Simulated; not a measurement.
Data:

BiSe₂:
```yaml
crystal:
  lattice:
    - [8.37666, 2.08535, 0.00000]
    - [-8.37666, 2.08535, 0.00000]
    - [-7.38572, 0.00000, 9.67096]
  atoms:
    - { symbol: Bi, position: [0.69781, 0.30219, 0.09218] }
    - { symbol: Bi, position: [0.30219, 0.69781, 0.90782] }
    - { symbol: Bi, position: [0.38841, 0.61159, 0.60180] }
    - { symbol: Bi, position: [0.61159, 0.38841, 0.39820] }
    - { symbol: Se, position: [0.03635, 0.96365, 0.94135] }
    - { symbol: Se, position: [0.96365, 0.03635, 0.05865] }
    - { symbol: Se, position: [0.91479, 0.08521, 0.45484] }
    - { symbol: Se, position: [0.08521, 0.91479, 0.54516] }
    - { symbol: Se, position: [0.65573, 0.34427, 0.83821] }
    - { symbol: Se, position: [0.34427, 0.65573, 0.16179] }
    - { symbol: Se, position: [0.20925, 0.79075, 0.34447] }
    - { symbol: Se, position: [0.79075, 0.20925, 0.65553] }
```

This is the r²SCAN+D4-relaxed structure.

### Question
All from DFT-r²SCAN+D4 with PAW potentials, unless another level is named. Predict the Bader charges.

### Answer
Bi +1.11 to +1.13, Se -0.74 to -0.37 e.

Space group C2/m. The first step of the workflow began from a Materials Project structure, measured or hypothetical; the Crystallography Open Database copy checked does not list it. Its standing as an ambient phase is unchecked. The r²SCAN+D4 relaxation kept the symmetry of its start; its stability against distortions is not shown here. Spin–orbit coupling is left out wherever it is not named.

Potentials: the later of the program's two PAW sets.
